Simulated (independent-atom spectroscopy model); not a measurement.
**X-ray reflectivity of MgF₂ / SiO₂**

Model calculation of the specular X-ray reflectivity by Parratt recursion with Névot-Croce roughness and Henke factors; no beam divergence or background; θ is the grazing angle of incidence, not 2θ. Photon energy 6930.3 eV; layers from the top.

```csv
layer,density (g/cm³),thickness (nm),roughness of its top (nm)
MgF₂,3.09,3.93,0.27
SiO₂,2.2,substrate,0.85
```

(θ (°), log₁₀ R): (0.100, 0.00), (0.150, -0.01), (0.200, -0.02), (0.250, -0.10), (0.300, -0.88), (0.350, -1.22), (0.400, -1.47), (0.450, -1.68), (0.500, -1.86), (0.550, -2.03), (0.600, -2.19), (0.650, -2.34), (0.700, -2.48), (0.750, -2.63), (0.800, -2.77), (0.850, -2.91), (0.900, -3.05), (0.950, -3.19), (1.000, -3.32), (1.050, -3.45), (1.100, -3.57), (1.150, -3.69), (1.200, -3.79), (1.250, -3.88), (1.300, -3.96), (1.350, -4.03), (1.400, -4.09), (1.450, -4.14), (1.500, -4.19), (1.550, -4.23), (1.600, -4.28), (1.650, -4.32), (1.700, -4.37), (1.750, -4.42), (1.800, -4.47), (1.850, -4.52), (1.900, -4.58), (1.950, -4.63), (2.000, -4.69), (2.050, -4.75), (2.100, -4.80), (2.150, -4.86), (2.200, -4.92), (2.250, -4.97), (2.300, -5.03), (2.350, -5.08), (2.400, -5.13), (2.450, -5.18), (2.500, -5.23), (2.550, -5.28), (2.600, -5.32), (2.650, -5.37), (2.700, -5.41), (2.750, -5.45), (2.800, -5.50), (2.850, -5.54), (2.900, -5.58), (2.950, -5.63), (3.000, -5.67), (3.050, -5.71)

The reflectivity stays below one half from 0.3° on. Away from its ends the grid shows no minima deeper than 0.02 in log₁₀ R, and log₁₀ R is -5.7 at 3.05°.
